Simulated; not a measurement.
Al2Pt (fluorite or antifluorite type, Fm-3m), a = 5.8535 Å, b = 5.8535 Å, c = 5.8535 Å, α = 90.00°, β = 90.00°, γ = 90.00°; the cell used has 3 atoms.

Relaxed with LDA.

Question: Decompose the optical modes at the zone centre into irreducible representations, and say which are infrared and Raman allowed.

Answer: Point group m-3m: Γ_opt = T1u + T2g. Infrared: T1u. Raman: T2g.

Question: Assign frequencies (DFPT, the unnamed program at the LDA level (PAW)).

Answer: T1u 243, T2g 301 cm⁻¹.

The cell was relaxed with LDA under the symmetry of its start; of distortions, only those at the zone centre were tested. The run is not spin-polarised. As this level gives no gap, phonon frequencies hold no LO–TO term and depend on the k-mesh and smearing (Fermi–Dirac, 0.1 eV here). Scalar-relativistic: spin–orbit coupling is off unless named, which matters more the heavier the elements.

Potentials: the later of the program's two PAW sets.
